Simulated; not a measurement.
Input file for the program:

Input:
```yaml
crystal:
  lattice:
    - [4.7364758337, 0.0, 0.0]
    - [0.0, 4.7364758337, 0.0]
    - [0.0, 0.0, 4.7364758337]
  atoms:
    - { symbol: Si, position: [0.1625447665, 0.3374552335, 0.6625447665] }
    - { symbol: Si, position: [0.3374552335, 0.6625447665, 0.1625447665] }
    - { symbol: Si, position: [0.6625447665, 0.1625447665, 0.3374552335] }
    - { symbol: Si, position: [0.8374552335, 0.8374552335, 0.8374552335] }
    - { symbol: Ru, position: [0.8709798882, 0.6290201118, 0.3709798882] }
    - { symbol: Ru, position: [0.6290201118, 0.3709798882, 0.8709798882] }
    - { symbol: Ru, position: [0.3709798882, 0.8709798882, 0.6290201118] }
    - { symbol: Ru, position: [0.1290201118, 0.1290201118, 0.1290201118] }
kpoints:
  mp_grid: { grid: [6, 6, 6] }
  band_path:
    path:
      - [[0.0, 0.0, 0.0], [0.0, 0.5, 0.0], [0.5, 0.5, 0.0], [0.0, 0.0, 0.0], [0.5, 0.5, 0.5], [0.0, 0.5, 0.0]]  # Γ-X-M-Γ-R-X
      - [[0.5, 0.5, 0.5], [0.5, 0.5, 0.0], [0.5, 0.0, 0.0]]  # R-M-X_1
      - [VBM, CBM]
    npoints: 16
basis: { xc_grid: 2 }
hamiltonian:
  xc: pbe
  pseudopotentials: { kind: paw }
scf:
  n_extra_bands: 16
  convergence: { dr2_threshold: 0.0000000001 }
  occupations: { method: fixed }
checkpoint: { write: static.run }
output:
  forces: true
  stress: true
  eigenvalues: true
  cutoff_correction: 700 eV
  dos:
    e_range: [-15.0, 12.0]
    de: 0.05
    nscf_kmesh: { grid: [9, 9, 9] }
    projected: { site_lists: { cell: [Ru, Si] } }
```

Output (shortened):

```
Pseudopotential: Si, paw, valence charge 4
Pseudopotential: Ru, paw, valence charge 16
Functional definition: PBE
Crystal: 8 atoms, lattice volume = 106.259 Å³
Basis set: ecut = 420 eV, 2103 PW (Γ), exchange–correlation on 64×64×64 points (8 copies of the dense FFT grid, shifted against one another)
Bands: 56, of which v1, the nominal top of the filled ones, is band 40 counted from 1 (39 counted from 0)
Symmetry: 12 space group operations
Space group: P213 (ITA 198), of the structure as read, at distance tolerance 4.7e-5 Å
k-points: 24 of 216 (time reversal used)
SCF iter   1: F=—  HF=-26063.069127 eV  |F-HF|=—  |Δ(HF+E_count)|=         —  Δρ=1.03e-2  dr2=4.82e-2  ethr=1.77e-3  ⟨swp⟩=4.0  Hψ=4338  notcnv=0  defer=314
preconditioner: auto → Resta (q_TF=auto, 2.602 Å⁻¹)
SCF iter   2: F=—  HF=-26063.061252 eV  |F-HF|=—  |Δ(HF+E_count)|=   7.88e-3  Δρ=4.97e-3  dr2=8.95e-3  ethr=6.02e-5  ⟨swp⟩=2.8  Hψ=2352  notcnv=0  defer=333
SCF iter   3: F=—  HF=-26063.060293 eV  |F-HF|=—  |Δ(HF+E_count)|=   9.59e-4  Δρ=1.41e-3  dr2=1.36e-3  ethr=1.12e-5  ⟨swp⟩=2.8  Hψ=2103  notcnv=0  defer=333
SCF iter   4: F=—  HF=-26063.060182 eV  |F-HF|=—  |Δ(HF+E_count)|=   1.11e-4  Δρ=3.25e-4  dr2=5.73e-5  ethr=1.70e-6  ⟨swp⟩=2.0  Hψ=1618  notcnv=0  defer=332
SCF iter   5: F=—  HF=-26063.060133 eV  |F-HF|=—  |Δ(HF+E_count)|=   4.89e-5  Δρ=3.87e-5  dr2=1.25e-6  ethr=7.16e-8  ⟨swp⟩=2.3  Hψ=1727  notcnv=0  defer=246
SCF iter   6: F=—  HF=-26063.060125 eV  |F-HF|=—  |Δ(HF+E_count)|=   7.56e-6  Δρ=7.54e-6  dr2=4.39e-8  ethr=1.56e-9  ⟨swp⟩=2.3  Hψ=1848  notcnv=0  defer=246
SCF iter   7: F=—  HF=-26063.060125 eV  |F-HF|=—  |Δ(HF+E_count)|=   1.01e-9  Δρ=1.70e-6  dr2=3.14e-9  ethr=5.48e-11  ⟨swp⟩=2.2  Hψ=1832  notcnv=0  defer=246
SCF iter   8: F=-26063.060125 eV  HF=-26063.060125 eV  |F-HF|=2.18e-11  |Δ(HF+E_count)|=  2.44e-10  Δρ=2.06e-7  dr2=3.82e-11  ethr=1.00e-12  ⟨swp⟩=9.9  Hψ=7893  notcnv=0
SCF 1 converged in 8 iterations: F = -26063.060125 eV  dr2 = 3.82e-11
NSCF: frozen V_eff on 24 k-points
NSCF: frozen V_eff on 24 k-points
NSCF: frozen V_eff on 24 k-points
NSCF: frozen V_eff on 24 k-points
NSCF: frozen V_eff on 10 k-points
NSCF: frozen V_eff on 24 k-points
NSCF: frozen V_eff on 4 k-points
NSCF: frozen V_eff on 8 k-points
NSCF: frozen V_eff on 24 k-points
NSCF: frozen V_eff on 4 k-points
NSCF: frozen V_eff on 8 k-points
NSCF: frozen V_eff on 24 k-points
NSCF: frozen V_eff on 4 k-points
NSCF: frozen V_eff on 8 k-points
NSCF: frozen V_eff on 24 k-points
NSCF: frozen V_eff on 4 k-points
NSCF: frozen V_eff on 8 k-points
NSCF: frozen V_eff on 17 k-points
NSCF: frozen V_eff on 131 k-points
NSCF: frozen V_eff on 45 k-points
SCF converged after 8 iterations
Free energy (F): -26063.060125 eV
Harris-Foulkes:  -26063.060125 eV  (|F-HF|=2.18e-11)
Internal energy: -26063.060125 eV  (E = F + TS)
E sigma→0 (E₀):  -26063.060125 eV
Estimated correction to a cutoff of 700 eV: -0.013259 eV
Fermi energy:    17.716806 eV
--- Per-component energies (eV) ---
  E_band       = -384.621019
  E_kinetic    = 2240.882097
  E_local      = -7075.421926  (includes V_loc(G=0)·N_el)
  E_nonlocal   = 1473.500662
  E_hartree    = 2515.915345
  E_xc         = -992.265127
  E_vxc        = -1156.638713  (∫ρ·V_xc dr)
  E_paw        = -15895.500188  (= ΣΔE_a)
  E_vpaw       = -898.773632  (= ΣTr[D̂ρ^β])
  E_aug_tail   = -0.000667  (compensation charges beyond the density's cutoff)
  E_ewald      = -8330.170321
  E_smearing   =  0.000000  (= −TS)
  E_closure    =  0.000000  (closes the sum)
  Σ components = -26063.060125   (vs F -26063.060125, Δ=0.00e0)
  [band-id]    e_kinetic+e_local+e_nonlocal+2·e_hartree+e_vxc+e_vpaw+e_augmentation_tail = -384.621489   (vs E_band -384.621019, Δ=-4.71e-4)
--- Forces (eV/Å), atoms counted from 1 ---
  atom   1  Si    -0.00480679     0.00480679    -0.00480679
  atom   2  Si     0.00480679    -0.00480679    -0.00480679
  atom   3  Si    -0.00480679    -0.00480679     0.00480679
  atom   4  Si     0.00480679     0.00480679     0.00480679
  atom   5  Ru    -0.00654607     0.00654607    -0.00654607
  atom   6  Ru     0.00654607    -0.00654607    -0.00654607
  atom   7  Ru    -0.00654607    -0.00654607     0.00654607
  atom   8  Ru     0.00654607     0.00654607     0.00654607
  max |Σ_I F_I| component: 1.98e-16 eV/Å
--- Stress (GPa, compression-positive) ---
       -0.011777       0.000000       0.000000
        0.000000      -0.011777       0.000000
        0.000000       0.000000      -0.011777
  P = ⅓ Tr σ = -0.0118 GPa (-0.118 kbar)
--- Band table (eV; the first three rows and the last of 24) ---
  k-point 0: bands = ["-54.9060", "-54.8600", "-54.8600", "-54.8600", "-25.1399", "-25.1399", "-25.1399", "-24.9731", "-24.9586", "-24.9586", "-24.9586", "-24.8107", "-24.8107", "-24.7519", "-24.7519", "-24.7519", "5.4150", "9.4967", "9.4967", "9.4967", …
  k-point 1: bands = ["-54.9036", "-54.8674", "-54.8592", "-54.8556", "-25.1598", "-25.1441", "-25.1102", "-24.9871", "-24.9834", "-24.9657", "-24.9189", "-24.8088", "-24.8009", "-24.7593", "-24.7593", "-24.7487", "5.6102", "8.8421", "9.5349", "9.9786", …
  k-point 2: bands = ["-54.8971", "-54.8772", "-54.8574", "-54.8543", "-25.1675", "-25.1542", "-25.0754", "-25.0091", "-24.9998", "-24.9810", "-24.8745", "-24.8091", "-24.7809", "-24.7754", "-24.7687", "-24.7519", "6.1707", "7.9766", "9.6645", "10.1422", …
  k-point 23: bands = ["-54.8714", "-54.8714", "-54.8714", "-54.8714", "-25.1210", "-25.1210", "-25.1210", "-25.1210", "-24.9194", "-24.9194", "-24.9194", "-24.9194", "-24.7478", "-24.7478", "-24.7478", "-24.7478", "8.8296", "8.8296", "8.8296", "8.8296", …
```

Cost: about 2.2 core-minutes (a rough figure) on shared cores.

Space group P2_13. The cell was relaxed with PBE under the symmetry of its start. The run is not spin-polarised. Spin–orbit coupling is left out wherever it is not named.

Potentials: the later of the program's two PAW sets.

The program is a plane-wave DFT code.
